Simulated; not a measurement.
Input file for the program:

Input:
```yaml
crystal:
  lattice:
    - [-3.3471140861, 3.3471140861, 2.9035231555]
    - [3.3471140861, -3.3471140861, 2.9035231555]
    - [3.3471140861, 3.3471140861, -2.9035231555]
  atoms:
    - { symbol: Ti, position: [0.25, 0.25, 0.0] }
    - { symbol: Ti, position: [0.75, 0.75, 0.0] }
    - { symbol: Sb, position: [0.6518193299, 0.8481806701, 0.5] }
    - { symbol: Sb, position: [0.3481806701, 0.1518193299, 0.5] }
    - { symbol: Sb, position: [0.8481806701, 0.3481806701, 0.1963613403] }
    - { symbol: Sb, position: [0.1518193299, 0.6518193299, 0.8036386597] }
kpoints:
  mp_grid: { grid: [9, 9, 9] }
hamiltonian:
  xc: r2scan
  pseudopotentials: { kind: paw }
scf:
  occupations: { method: gaussian, width: 0.05 }
relax:
  f_tol: 0.01
  max_steps: 60
  cell: { stress_tol: 0.008 }
output: { eigenvalues: true }
```

Output (shortened):

```
Pseudopotential: Ti, paw, valence charge 12
Pseudopotential: Sb, paw, valence charge 15
Functional definition: r2SCAN
Crystal: 6 atoms, lattice volume = 130.115 Å³
Basis set: ecut = 500 eV, 3275 PW (Γ), exchange–correlation on 180×180×180 points (64 copies of the dense FFT grid, shifted against one another)
Bands: 51, of which v1, the nominal top of the filled ones, is band 42 counted from 1 (41 counted from 0)
Symmetry: 16 space group operations
Space group: I4/mcm (ITA 140), of the structure as read, at distance tolerance 5.1e-5 Å
k-points: 75 of 729
SCF 1 converged in 8 iterations: F = -31007.775580 eV  dr2 = 1.02e-8
relax step   1: F+E_penalty+E_count = -31007.77558036 eV  Δ(F+E_penalty+E_count) = +0.000e0 eV  max|allowed force component| = 5.645e-3 eV/Å  Δτ_max = 0.0000 Å  P = -0.010 GPa  Ω = 130.115 Å³  (8 SCF iters, dr2 threshold 1.00e-7 eV, accepted)
Crystal: 6 atoms, lattice volume = 130.061 Å³
Basis set: ecut = 500 eV, 3267 PW (Γ), exchange–correlation on 180×180×180 points (64 copies of the dense FFT grid, shifted against one another)
SCF 2 converged in 6 iterations: F = -31007.775564 eV  dr2 = 7.36e-9
relax step   2: F+E_penalty+E_count = -31007.77556404 eV  Δ(F+E_penalty+E_count) = +1.632e-5 eV  max|allowed force component| = 1.387e-2 eV/Å  Δτ_max = 0.0021 Å  P = +0.023 GPa  Ω = 130.061 Å³  energy of the carried Pulay correction = +9.606e-6 eV  (6 SCF …
Crystal: 6 atoms, lattice volume = 130.094 Å³
SCF 3 converged in 10 iterations: F = -31007.775622 eV  dr2 = 4.48e-13
relax step   3: F+E_penalty+E_count = -31007.77562168 eV  Δ(F+E_penalty+E_count) = -4.132e-5 eV  max|allowed force component| = 4.460e-4 eV/Å  Δτ_max = 0.0007 Å  P =  0.000 GPa  Ω = 130.094 Å³  energy of the carried Pulay correction = +3.294e-6 eV  (10 SCF iters, accepted)
Crystal: 6 atoms, lattice volume = 130.089 Å³
SCF 4 converged in 5 iterations: F = -31007.775624 eV  dr2 = 2.52e-10
relax step   4: F+E_penalty+E_count = -31007.77562383 eV  Δ(F+E_penalty+E_count) = -2.151e-6 eV  max|allowed force component| = 4.348e-4 eV/Å  Δτ_max = 0.0000 Å  P = +0.001 GPa  Ω = 130.089 Å³  energy of the carried Pulay correction = +3.825e-6 eV  (5 SCF …
Crystal: 6 atoms, lattice volume = 130.089 Å³
SCF 5 converged in 6 iterations: F = -31007.775623 eV  dr2 = 3.19e-13
relax step   5: F+E_penalty+E_count = -31007.77562274 eV  Δ(F+E_penalty+E_count) = +1.093e-6 eV  max|allowed force component| = 4.323e-4 eV/Å  Δτ_max = 0.0000 Å  P = +0.001 GPa  Ω = 130.089 Å³  stress off target by 2.05e-3 GPa  SCF on the basis re-selected at …
SCF converged after 6 iterations
Stability not checked: this state was not tested for a lower state beside it, because too few of the mixer's solves of this state at the end of the SCF gave a …
Free energy (F): -31007.775623 eV
Harris-Foulkes:  -31007.775623 eV  (|F-HF|=7.28e-12)
Internal energy: -31007.773687 eV  (E = F + TS)
E sigma→0 (E₀):  -31007.774655 eV
Entropy (-TS):   -0.001936 eV (-0.323 meV/atom)
Fermi energy:    13.522602 eV
--- Per-component energies (eV) ---
  E_band       = -848.195613
  E_kinetic    = 1376.992104
  E_local      = -7062.279155  (includes V_loc(G=0)·N_el)
  E_nonlocal   = 1472.991223
  E_hartree    = 3198.453971
  E_xc         = -698.309405
  E_vxc        = -680.835391  (∫ρ·V_xc dr)
  E_paw        = -20527.224502  (= ΣΔE_a)
  E_vpaw       = -2397.750470  (= ΣTr[D̂ρ^β])
  E_aug_tail   = 0.000183  (compensation charges beyond the density's cutoff)
  E_vtau       = 45.777943  (kinetic-family band-sum trace: ∫τ·v_τ [+ j·A + Jᵃ·Aᵃ] dr)
  E_ewald      = -8769.915338
  E_core_change = 1.517234  (= ΣΔE_core)
  E_smearing   = -0.001936  (= −TS)
  E_closure    =  0.000000  (closes the sum)
  Σ components = -31007.775623   (vs F -31007.775623, Δ=0.00e0)
--- Forces (eV/Å), atoms counted from 1 ---
  atom   1  Ti     0.00000000     0.00000000     0.00000000
  atom   2  Ti     0.00000000     0.00000000     0.00000000
  atom   3  Sb    -0.00043231     0.00043231     0.00000000
  atom   4  Sb     0.00043231    -0.00043231     0.00000000
  atom   5  Sb    -0.00043231    -0.00043231     0.00000000
  atom   6  Sb     0.00043231     0.00043231     0.00000000
  max |Σ_I F_I| component: 7.20e-17 eV/Å
--- Stress (GPa, compression-positive) ---
        0.002049       0.000000       0.000000
        0.000000       0.002049       0.000000
        0.000000       0.000000      -0.001948
  P = ⅓ Tr σ = 0.0007 GPa (0.007 kbar)
--- Band table (eV; the first three rows and the last of 75) ---
  k-point 0: bands = ["-45.9775", "-45.9328", "-21.3126", "-21.2461", "-21.2461", "-21.2009", "-21.2009", "-20.9229", "-16.4525", "-16.4459", "-16.3958", "-16.3477", "-16.3477", "-16.3474", "-16.3473", "-16.3473", "-16.3270", "-16.2967", "-16.2920", …
  k-point 1: bands = ["-45.9775", "-45.9328", "-21.3127", "-21.2465", "-21.2459", "-21.2011", "-21.2008", "-20.9230", "-16.4533", "-16.4466", "-16.3984", "-16.3559", "-16.3480", "-16.3465", "-16.3463", "-16.3371", "-16.3255", "-16.2986", "-16.2929", …
  k-point 2: bands = ["-45.9775", "-45.9328", "-21.3132", "-21.2475", "-21.2456", "-21.2017", "-21.2005", "-20.9233", "-16.4556", "-16.4476", "-16.4046", "-16.3607", "-16.3487", "-16.3448", "-16.3446", "-16.3277", "-16.3215", "-16.3025", "-16.2955", …
  k-point 74: bands = ["-45.9773", "-45.9328", "-21.3154", "-21.2482", "-21.2482", "-21.2020", "-21.2019", "-20.9246", "-16.4635", "-16.4563", "-16.4229", "-16.3943", "-16.3342", "-16.3342", "-16.3226", "-16.3223", "-16.3063", "-16.3056", "-16.3047", …
--- Relaxed structure (4 steps of the walk, 3 accepted, 1 SCFs on fresh bases) ---
  F+E_penalty+E_count = -31007.77562274 eV   max|allowed force component| = 4.323e-4 eV/Å   (the final SCF, on the basis selected at the relaxed cell)
  cell:  # Å, volume = 130.0894 Å³
    - [-3.348106275033246, 3.348106275033246, 2.9012383740962027]
    - [3.348106275033246, -3.348106275033246, 2.9012383740962027]
    - [3.348106275033246, 3.348106275033246, -2.9012383740962027]
  atoms:
    - { symbol: Ti, position: [0.25, 0.25, 0.0] }
    - { symbol: Ti, position: [0.7500000000000001, 0.7500000000000001, 0.0] }
    - { symbol: Sb, position: [0.65174587614237, 0.84825412385763, 0.5] }
    - { symbol: Sb, position: [0.34825412385763005, 0.15174587614236995, 0.5] }
    - { symbol: Sb, position: [0.84825412385763, 0.34825412385763, 0.1965082477152601] }
    - { symbol: Sb, position: [0.15174587614236987, 0.6517458761423699, 0.80349175228474] }
```

Cost: about 2.3 core-minutes (a rough figure) on shared cores.

The workflow started from a Materials Project entry (that database holds measured and hypothetical structures alike); the Crystallography Open Database files this formula in space group No. 140, but the cells were not matched. Its standing as an ambient phase is unchecked. Symmetry was held in the r²SCAN relaxation; its stability against distortions is not shown here. No spin polarisation was allowed. Spin–orbit coupling is left out wherever it is not named.

Potentials: the later of the program's two PAW sets.

The program is a plane-wave DFT code.
